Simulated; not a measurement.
The relaxed structure here is a generated cell of Rh: the first start was made by placing the elements on the sites of a structure type, and the end was not matched to a known phase here, so it may be hypothetical. Known forms of Rh include space group No. 225.

One stationary structure of Rh. Space group I4/mmm (No. 139). Calculation: PBEsol (plane waves to 420 eV, PAW, scalar-relativistic).

Space group I4/mmm (No. 139); a = b = 2.650 Å, c = 8.452 Å, α = β = γ = 90.00°

| atom | site | symmetry | x | y | z |
|---|---|---|---|---|---|
| Rh | 4e | 4mm | 0.0000 | 0.0000 | 0.1423 |
(The calculation used a cell of 2 atoms; values per cell refer to that cell.)

For Rh, the volume per atom is 14.84 Å³ and the band gap comes out as zero (metallic). The density of states at the Fermi level is about 1.5 states/eV/atom (0.05 eV Fermi–Dirac broadening, 24×24×24 k-mesh) and the shortest distances is Rh–Rh 2.41 Å. The k-mesh comes out as 24×24×24.

No spin polarisation in the result.

The run could not lose the symmetry of its start, so the end can be a saddle point.
